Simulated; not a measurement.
Ga2O3:
```cif
data_Ga8O12
_chemical_formula_sum 'Ga8 O12'
_space_group_name_H-M_alt 'Cmcm'
_space_group_IT_number 63
_space_group_name_Hall '-C 2c 2'
_cell_length_a 2.77337
_cell_length_b 9.24000
_cell_length_c 7.19665
_cell_angle_alpha 90.000
_cell_angle_beta 90.000
_cell_angle_gamma 90.000
loop_
_atom_site_label
_atom_site_type_symbol
_atom_site_symmetry_multiplicity
_atom_site_Wyckoff_symbol
_atom_site_fract_x
_atom_site_fract_y
_atom_site_fract_z
_atom_site_occupancy
Ga1 Ga 4 c 0.00000 0.24699 0.25000 1
Ga2 Ga 4 a 0.00000 0.00000 0.00000 1
O1 O 8 f 0.00000 0.63676 0.07608 1
O2 O 4 c 0.00000 0.10676 0.75000 1
```
(The calculation used a cell of 10 atoms; values per cell refer to that cell.)

Relaxed at zero pressure with r²SCAN in a plane-wave PAW code.

Q: The volume is lowered by 6 % and shape and atoms relax at that volume. What pressure results, and how do the axes share the change?

A: 14.0 GPa; a -1.2 %, b -1.6 %, c -3.3 %; the energy rises by 22 meV/atom.

Q: The gap sampled on the k-mesh is 2.32 eV before. And after?

A: 2.83 eV.

Q: Give the new structure.

A: 
Space group Cmcm (No. 63); a = 2.740 Å, b = 9.089 Å, c = 6.961 Å, α = 90.00°, β = 90.00°, γ = 90.00°

```tsv
atom	site	symmetry	x	y	z
Ga	4c	m2m	0.0000	0.2488	0.2500
Ga	4a	2/m..	0.0000	0.0000	0.0000
O	8f	m..	0.0000	0.6399	0.0740
O	4c	m2m	0.0000	0.1020	0.7500
```

The phase is kept; no other phase was compared at this pressure.

The first step of the workflow began from a Materials Project structure, measured or hypothetical; the Crystallography Open Database copy checked does not list it. It is not the phase usual at ambient conditions (space group No. 12, 167). The r²SCAN relaxation kept the symmetry of its start. At this level the phase is dynamically unstable (imaginary phonons). Spin–orbit coupling is left out wherever it is not named.

Potentials: the later of the program's two PAW sets.
